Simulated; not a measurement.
### Question
BaTiO3 in space group R3m (No. 160; Ba on 3a, Ti on 3a, O on 9b) is relaxed with plane-wave PAW r²SCAN. What lattice parameters of the conventional cell result?

### Answer
a = 5.680 Å, c = 6.994 Å.

### Question
Give the free coordinates with the occupied sites.

### Answer
In one choice of origin and axes:

```
atom  site  symmetry       x       y       z
----  ----  --------  ------  ------  ------
Ba      3a        3m  0.0000  0.0000  0.0013
Ti      3a        3m  0.0000  0.0000  0.5147
O       9b        .m  0.1699  0.3397  0.3184
```

### Question
Is it a metal or does it have a gap at this level?

### Answer
A gap of 2.87 eV, indirect.

This is a known low-temperature phase of the composition, computed here at zero pressure and temperature. The cell was relaxed with r²SCAN under the symmetry of its start; its stability against distortions is not shown here. The run is not spin-polarised. Scalar-relativistic: spin–orbit coupling is off unless named, which matters more the heavier the elements.

Potentials: the later of the program's two PAW sets.
